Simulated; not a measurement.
Here is the system:

Na₂S:
```xyz
3
Lattice="0.0000 3.2556 3.2556 3.2556 0.0000 3.2556 3.2556 3.2556 0.0000" Properties=species:S:1:pos:R:3 pbc="T T T"
Na     1.6278     1.6278     1.6278
Na     4.8834     4.8834     4.8834
S      0.0000     0.0000     0.0000
```

This is the r²SCAN-relaxed structure.

All from r²SCAN (plane waves, PAW), unless another level is named. Predict the Bader charges.

Na +0.83, S -1.66 e.

Space group Fm-3m (anti-fluorite). The cell was relaxed with r²SCAN under the symmetry of its start.

Potentials: the later of the program's two PAW sets.
